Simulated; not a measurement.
Ga2SbP3 and its competing phases

Theory: DFT PBE, scalar-relativistic, plane waves, PAW. All cells share a 420 eV cutoff and Γ-centred k meshes spaced at most about 0.3 Å⁻¹ (about 0.25 or finer for metals, 2π included). No spin polarisation.

Formation energies are uncorrected and refer to the elements' standard structures at the same level. The references include black phosphorus.

All energies are static (0 K, no zero-point motion). Spin–orbit coupling, which can matter for Sb, is left out. The reference form of P is held partly by dispersion forces, which this level lacks.

The competitors are the elements and 5 reference phases of this chemical system (from databases or known types: Ga3Sb, GaP, GaSb, GaSb3, SbP), relaxed at the same level; other known phases may be missing.

The candidate was reached from: TbCo3B2 type (P6/mmm).

```yaml
crystal:
  lattice:
    - [6.24952, 0.00000, 0.00000]
    - [-3.12476, 5.41224, 0.00000]
    - [0.00000, 0.00000, 3.51998]
  atoms:
    - { symbol: Ga, position: [0.33333, 0.66667, 0.00000] }
    - { symbol: Ga, position: [0.66667, 0.33333, 0.00000] }
    - { symbol: Sb, position: [0.00000, 0.00000, 0.00000] }
    - { symbol: P, position: [0.50000, 0.00000, 0.50000] }
    - { symbol: P, position: [0.50000, 0.50000, 0.50000] }
    - { symbol: P, position: [0.00000, 0.50000, 0.50000] }
```

Question: Is it stable, and against what?

Answer: Not stable. Its formation energy is 0.496 eV/atom. The lowest competing mixture at this composition is this:

```
phase      space group             source  share of atoms  ΔE_f (eV/atom)
   Sb                -            element          0.1667         -0.0015
    P                -            element          0.1667         -0.0005
  GaP  F-43m (No. 216)  Materials Project          0.6667          -0.432
```

The lowest database cells of Sb (-0.0015) and P (-0.0005) lie slightly below the reference, hence the non-zero entries.

The mixture lies at -0.288 eV/atom, and the candidate lies 0.78 eV/atom above it. The candidate matches no cell in the subsets of the Crystallography Open Database and the Materials Project at hand. A phase this far over the hull is unlikely to be made.
